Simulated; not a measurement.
hypothetical W2N (space group P4/mmm)

```
W2N
1.0
    2.94052     0.00000     0.00000
    0.00000     2.94052     0.00000
    0.00000     0.00000     4.12916
W N
2 1
Direct
  0.00000   0.00000   0.00000
  0.50000   0.50000   0.50000
  0.50000   0.50000   0.00000
```

The slice is a (001) plane (indices of the conventional cell) through the point (0.500, 0.500, 0.500) (fractional), spanned by u = [100] and v = [010] in vectors of this cell: u (2.94 Å) and v (2.94 Å, at 90° to u). It covers one period; positions are fractions (u, v), counted from that point (u = v = 0).

Level of theory: LDA (plane waves to 420 eV, PAW, scalar-relativistic). k mesh 16×16×11. Inside the PAW spheres the values are not all-electron values, and peaks at nuclei hang on which shells count as valence. Spin-orbit coupling is left out, though W is heavy. The relaxation of W2N began in P4/nmm and ended in this group. W2N is run without spin polarisation. W2N was placed on the given prototype; in this space group it isn't among the measured cells at hand, so it is a hypothetical phase, unless it forms under other conditions. W2N was relaxed with its symmetry unable to fall.

**Question.** Sketch the electrostatic potential energy of an electron, from the cell's mean on this plane as a map.

**Answer.** 
```tsv
v \ u	0.00	0.14	0.29	0.43	0.57	0.71	0.86
0.96	x	x	x	9.7	9.7	x	x
0.86	x	x	<9.0	11.4	11.4	<9.0	x
0.75	x	x	<9.0	13.9	13.9	<9.0	x
0.64	<9.0	<9.0	12.5	15.9	15.9	12.5	<9.0
0.54	11.1	12.5	15.2	16.9	16.9	15.2	12.5
0.43	9.6	11.4	14.7	16.7	16.7	14.7	11.4
0.32	<9.0	<9.0	10.7	15.3	15.3	10.7	<9.0
0.21	x	x	<9.0	13.0	13.0	<9.0	x
0.11	x	x	x	10.6	10.6	x	x
0.00	x	x	x	9.6	9.6	x	x
```

Values: electrostatic potential energy of an electron, from the cell's mean, in eV. Points within 0.9 Å of a nucleus are blanked (x), as the pseudised field means little there. Values under 9 eV are set to 9. The zero, the cell's mean, hangs on the PAW cores.
